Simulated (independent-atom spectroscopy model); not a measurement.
Model calculation of the refractive index n = 1 − δ + i β from Henke atomic scattering factors, independent atoms; the tables cover 30 eV to 30 keV.

The intended calculation: Mn₂FeWO₆, density 6.283 g/cm³, photon energy 2984.3 eV.

Question: This was typed. What does the program do?

```yaml
formula: Mn2FeWO6
density: 6.283   # g/cm3
photon_energy: 2.9843   # eV
```

Answer: It refuses the input: photon energy outside the tables. The energy was typed in keV where eV is read. The sound input gives δ = 1.245e-04 and β = 2.175e-05.
